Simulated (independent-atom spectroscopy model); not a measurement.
## NdH₃: calculated X-ray and electron spectroscopy data

Density 5.493 g/cm³ (from a DFT-relaxed cell); formula mass 147 g/mol; mass fractions Nd 97.9 %, H 2.1 %.

**Electron mean free paths.** Computed with TPP-2M (inelastic) and free-atom Dirac partial waves (elastic, transport); the effective attenuation length for overlayers is L = λ(1 − 0.738 ω) with albedo ω = λ/(λ + λ_tr). The TPP-2M gap parameter is set to 0, which shortens the paths if the solid is an insulator. Both formulas are extrapolated above 2 keV.

TPP-2M valence count per formula unit: 12; free-electron plasmon energy 19.3 eV.

```
energy (eV)  inelastic λ (nm)  elastic (nm)  transport (nm)  albedo  attenuation length (nm)
        100             0.504         0.347            2.33   0.178                    0.438
        200             0.680         0.528            2.45   0.217                    0.571
        300             0.862         0.653            2.69   0.243                    0.707
        500              1.21         0.838            3.58   0.253                    0.985
       3910              5.94          2.54            36.3   0.141                     5.33
       5000              7.29          2.93            50.9   0.125                     6.61
       8000              10.8          3.91             101   0.097                     10.0
       8520              11.4          4.06             110   0.094                     10.6
```

**X-ray optical constants.** Computed refractive index n = 1 − δ + iβ (Henke tables, independent atoms, no near-edge structure). The attenuation length counts photoabsorption alone, and no critical angle is given where β exceeds 0.3 δ.

```
hν (eV)          δ          β  attenuation length (μm)  critical angle (°)
   57.1  7.667e-02  3.207e-02                   0.0539                   –
   72.5  4.685e-02  1.825e-02                   0.0746                   –
  91.84  2.596e-02  1.014e-02                    0.106                   –
    277  5.840e-03  1.672e-03                    0.213                6.19
  392.4  3.019e-03  1.012e-03                    0.249                   –
  929.7  4.126e-04  1.309e-04                    0.811                   –
   1070  4.036e-04  3.924e-04                    0.235                   –
 1486.7  3.161e-04  1.939e-04                    0.342                   –
 6930.3  1.759e-05  4.016e-06                     3.54               0.340
```

The total electron density is 1.41 per Å³.

**Photon attenuation.** Mixture-rule values, computed from tabulated elemental coefficients (Elam et al. 2002): photoabsorption, coherent and incoherent scattering.

| hν (keV) | μ/ρ (cm²/g) | half-value layer (mm) | photo (%) | coherent (%) | incoherent (%) |
| --- | --- | --- | --- | --- | --- |
| 3.79 | 600.6 | 0.00210 | 98.9 | 1.1 | 0.0 |
| 15 | 77.61 | 0.0163 | 97.2 | 2.7 | 0.1 |
| 20 | 36.09 | 0.0350 | 95.6 | 4.2 | 0.2 |
| 24.3 | 21.40 | 0.0590 | 94.1 | 5.5 | 0.4 |
| 50 | 16.17 | 0.0781 | 96.8 | 2.5 | 0.7 |
| 55.7 | 12.25 | 0.103 | 96.3 | 2.8 | 0.9 |
| 59.54 | 10.32 | 0.122 | 95.9 | 3.0 | 1.1 |
| 80 | 4.747 | 0.266 | 93.6 | 4.0 | 2.4 |
| 150 | 0.9381 | 1.35 | 82.1 | 6.6 | 11.3 |
| 661.7 | 0.08434 | 15.0 | 18.0 | 4.5 | 77.5 |
